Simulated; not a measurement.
An input:

Input:
```yaml
crystal:
  lattice:
    - [3.4392809875, 0.0, 0.0]
    - [-1.7196404938, 2.9785047059, 0.0]
    - [0.0, 0.0, 5.3980180944]
  atoms:
    - { symbol: In, position: [0.3333333333, 0.6666666667, 0.5102351115] }
    - { symbol: Zn, position: [0.6666666667, 0.3333333333, 0.9967179854] }
    - { symbol: O, position: [0.3333333333, 0.6666666667, 0.1109993142] }
    - { symbol: N, position: [0.6666666667, 0.3333333333, 0.6320375889] }
kpoints:
  mp_grid: { grid: [7, 7, 4] }
hamiltonian:
  xc: hse06
  pseudopotentials: { paw: { folder: ./paw }, kind: paw }
scf:
  n_extra_bands: 6
  occupations: { method: gaussian, width: 0.02 }
output:
  eigenvalues: true
  eigenstates:
    e_range: [-9.0, 8.0]
    kpoints:
      - [0.0, 0.0, 0.0]  # GAMMA
      - [0.0, 0.0, 0.5]  # A
      - [0.3333333333, 0.3333333333, 0.0]  # K
      - [0.3333333333, 0.3333333333, 0.5]  # H
      - [0.5, 0.0, 0.0]  # M
      - [0.5, 0.0, 0.5]  # L
```

Task: How many symmetry operations and irreducible k-points will the run report?

Result: 6 operations, 28 of 196 k-points.

Task: With a cutoff of 420 eV, how many plane waves at Γ?

Result: 1087.

It took very roughly 2.6 core-minutes on shared server cores.

Space group P3m1. The start of the workflow was typed in or built on a structure type; neither database checked (COD, Materials Project) lists it. Its standing as an ambient phase is unchecked. The cell was relaxed with PBEsol under the symmetry of its start; its stability against distortions is not shown here.

Potentials: the earlier of the program's two PAW sets. The files were generated under PBE; for other functionals the program regenerates the frozen cores, and for LDA and PBEsol the local potential too.

The program is a plane-wave DFT code.
